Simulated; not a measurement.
ZnSeO4 in space group Pnma (No. 62; Pearson symbol oP24), PBE (plane waves, PAW), all energies at zero smearing, with the estimated change up to a 700 eV cutoff added, with one set of potentials and settings (totals compare only within such a set). Cell of 24 atoms (4 Zn, 4 Se, 16 O): -44213.334 eV.

```csv
element,reference phase,E (eV/atom)
Zn,"C2/m, 3 atoms in the cell",-3319.0295
Se,"P3_121, 3 atoms in the cell",-5469.0798
O,"C2/m, 4 atoms in the cell, spin-polarised",-565.0000
```

Formation energy per atom, worked out: (-44213.334 − 4×(-3319.0295) − 4×(-5469.0798) − 16×(-565.0000))/24 = -0.871 eV/atom (-84 kJ per mol of atoms), at 0 K, without zero-point energy or fitted corrections.

The first step of the workflow began from a Materials Project structure, measured or hypothetical; the Crystallography Open Database copy checked does not list it. Its standing as an ambient phase is unchecked. The cell was relaxed with PBE under the symmetry of its start; its stability against distortions is not shown here. The references are the lowest solids computed at this level, not always the standard phases (solids in place of the gases).

Potentials: the later of the program's two PAW sets.
